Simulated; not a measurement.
Relaxed-ion elastic tensor of InAgTe2 (chalcopyrite, I-42d) in GPa (Voigt order), the unnamed program at the r²SCAN level (PAW); density 5.82 g/cm³, 34.10 Å³ per atom.

```
52.9  35.4  36.1   0.0   0.0   0.0
35.4  52.9  36.1   0.0   0.0   0.0
36.1  36.1  52.6   0.0   0.0   0.0
 0.0   0.0   0.0  19.9   0.0   0.0
 0.0   0.0   0.0   0.0  19.9   0.0
 0.0   0.0   0.0   0.0   0.0  19.9
```

Problem. Is the crystal mechanically stable?

Solution. Yes: the smallest eigenvalue of C is 16.4 GPa.

Problem. Work out the Voigt, Reuss and Hill averages.

Solution. K_V = 41.5, K_R = 41.5, K_H = 41.5; G_V = 15.3, G_R = 12.9, G_H = 14.1 GPa.

Problem. Give Young's modulus, Poisson's ratio, Pugh's ratio and the universal anisotropy index.

Solution. E = 9KG/(3K + G) = 38.1 GPa; ν = 0.35; K/G = 2.94 (ductile by the Pugh limit of 1.75); A_U = 5G_V/G_R + K_V/K_R − 6 = 0.93.

Problem. Estimate the sound speeds and the Debye temperature.

Solution. v_l = √((K + 4G/3)/ρ) = 3220 m/s, v_t = √(G/ρ) = 1560 m/s, mean 1750 m/s; Θ = (h/k)(3n/4πV)^(1/3) v_m = 161 K.

Problem. Solve the Christoffel equation for the three sound speeds along x, y, z.

Solution. Eigenvalues of C_ijkl n_j n_l equal ρv² (piezoelectric stiffening left out). In km/s, slowest first: x 1.85, 1.85, 3.02; y 1.85, 1.85, 3.02; z 1.85, 1.85, 3.01.

Problem. How much does each axis shrink under pressure?

Solution. Linear compressibilities β_i = Σ_j S_ij (j = 1 to 3): x 8.1, y 8.1, z 7.9 per TPa.

The r²SCAN relaxation kept the symmetry of its start. The run is not spin-polarised. Scalar-relativistic: spin–orbit coupling is off unless named, which matters more the heavier the elements.

Potentials: the later of the program's two PAW sets.
